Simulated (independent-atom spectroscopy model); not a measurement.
# X-ray reflectivity of WO₃ / ZnO / Ru / WSe₂ / MgO

Calculated: specular X-ray reflectivity by Parratt recursion with Névot-Croce roughness and Henke factors; no beam divergence or background; θ is the grazing angle of incidence, not 2θ. Photon energy 8047.8 eV; layers from the top.

```csv
layer,density (g/cm³),thickness (nm),roughness of its top (nm)
WO₃,6.09,11.9,0.71
ZnO,5.33,18.2,0.48
Ru,10.73,21.9,0.62
WSe₂,9.03,56,0.28
MgO,3.58,substrate,0.89
```

```
θ (°)  log₁₀ R
 0.06    -0.01
 0.07    -0.01
 0.08    -0.01
 0.09    -0.02
  0.1    -0.02
 0.11    -0.02
 0.12    -0.02
 0.13    -0.02
 0.14    -0.03
 0.15    -0.03
 0.16    -0.03
 0.17    -0.03
 0.18    -0.04
 0.19    -0.04
  0.2    -0.04
 0.21    -0.05
 0.22    -0.05
 0.23    -0.06
 0.24    -0.06
 0.25    -0.07
 0.26    -0.08
 0.27    -0.08
 0.28    -0.10
 0.29    -0.11
  0.3    -0.13
 0.31    -0.17
 0.32    -0.24
 0.33    -0.45
 0.34    -2.28
 0.35    -0.41
 0.36    -0.23
 0.37    -0.25
 0.38    -0.34
 0.39    -0.55
  0.4    -0.84
 0.41    -0.73
 0.42    -0.49
 0.43    -0.40
 0.44    -0.41
 0.45    -0.52
```

The reflectivity stays below one half from 0.38° on. Away from its ends the grid shows 2 minima deeper than 0.02 in log₁₀ R, and log₁₀ R is -0.5 at 0.45°.
